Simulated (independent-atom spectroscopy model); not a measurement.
Angle-resolved photoemission from 1.5 nm La₂O₃ on SiO₂

Simulated: angle-resolved photoelectron peak ratio of a uniform film on a substrate, with effective attenuation lengths from TPP-2M inelastic mean free paths (nominal band gaps) corrected for elastic scattering by the single-scattering albedo, Dirac-Hartree-Slater cross sections, magic-angle geometry in the dipole approximation. Angles are from the surface normal. Film La₂O₃ (6.42 g/cm³) on SiO₂ (2.2 g/cm³), photon energy 1486.7 eV, peaks La 3d5/2 (film) and Si 2s (substrate).

Attenuation lengths: 1.10 nm for the film peak in the film, 1.97 nm for the substrate peak in the film and 3.46 nm in the substrate.

The ratio is R = R∞·[1 − exp(−d/(L_f cos θ))]/exp(−d/(L_s cos θ)), with L_f and L_s the first two lengths and R∞ = 9.813 the ratio of the bulk signals, which holds the third.

```
emission angle (°)  film/substrate ratio
                 0                  15.7
                10                  16.0
                20                  16.9
                30                  18.8
                40                  22.1
                45                  24.6
                50                  28.2
                55                  33.6
```
